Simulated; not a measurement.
Values for one crystal, relaxed and computed with an electronic-structure code at the LDA level (PAW); other levels are named.

| Item | Result |
|---|---|
| Volume per atom | 17.30 Å³ |
| Electronic character | metallic (no gap) |
| Highest zone-centre frequency | 196 cm⁻¹ |
| Density of states at the Fermi level | 0.32 states/eV per atom (mean over ±0.08 eV) |
| Bulk modulus (Birch–Murnaghan fit) | 658 kbar |
| Zone-centre stability | no imaginary mode at Γ |
| Pressure derivative B′ | 5.4 |

Q: Pick the material that matches.
A) Mg, simple hexagonal
B) Ga, P2_1/m (Ga on 2e)
C) Zr, hcp (Mg type)
D) Cu, dhcp (α-La type)

A: B, Ga, P2_1/m (Ga on 2e)

The workflow started from a Materials Project entry (that database holds measured and hypothetical structures alike); the Crystallography Open Database files this formula in space group No. 63, but the cells were not matched. It is not the phase usual at ambient conditions (space group No. 64). The cell lies within 0.08 Å of space group Cmcm, so the lower symmetry may be a remainder of the relaxation. The cell was relaxed with LDA under the symmetry of its start. As this level gives no gap, phonon frequencies hold no LO–TO term and depend on the k-mesh and smearing (Fermi–Dirac, 0.1 eV here). Spin–orbit coupling is left out wherever it is not named.

Potentials: the earlier of the program's two PAW sets. The files were generated under PBE; for other functionals the program regenerates the frozen cores, and for LDA and PBEsol the local potential too.
